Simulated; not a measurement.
## A decomposition energy, worked out: MgCdO

The calculation used DFT PBE, scalar-relativistic, plane waves, PAW. All cells share a 420 eV cutoff and Γ-centred k meshes spaced at most about 0.3 Å⁻¹ (about 0.25 or finer for metals, 2π included). No spin polarisation.

The zero of energy is the elements' standard structures at the same level (O₂ as a molecule); no fitted shifts are applied.

These are static total energies at zero pressure.

A trial structure of MgCdO (reached from: random cell; relaxed: space group P4/mmm (No. 123), a = 2.875 Å, c = 6.003 Å) has a formation energy of -1.469 eV/atom. At its composition the lowest mixture among the elements and 14 reference phases computed alike (others may be missing) consists of these:

| phase | source | ΔE_f (eV/atom) |
| --- | --- | --- |
| Cd (solid) | element | -0.006 |
| MgO (Fm-3m) | Materials Project | -2.685 |

The lowest database cell of Cd (-0.006) lies slightly below the reference, hence the non-zero entry.

Question: Write the balanced decomposition and find its energy per atom, per formula unit and per mole of formula units.

Answer: Balancing Mg, Cd and O gives MgCdO → Cd + MgO. The left side holds 3 atoms, and the products take 1/3 (Cd) and 2/3 (MgO) of them. The mixture therefore lies at 1/3 × (-0.006) + 2/3 × (-2.685) = -1.792 eV/atom. The reaction energy is -1.792 − (-1.469) = -0.323 eV/atom. Times 3 atoms that is -0.969 eV per MgCdO, and times 96.485 it is -93 kJ per mole of MgCdO. Decomposition is downhill, so the trial structure is unstable against this mixture.
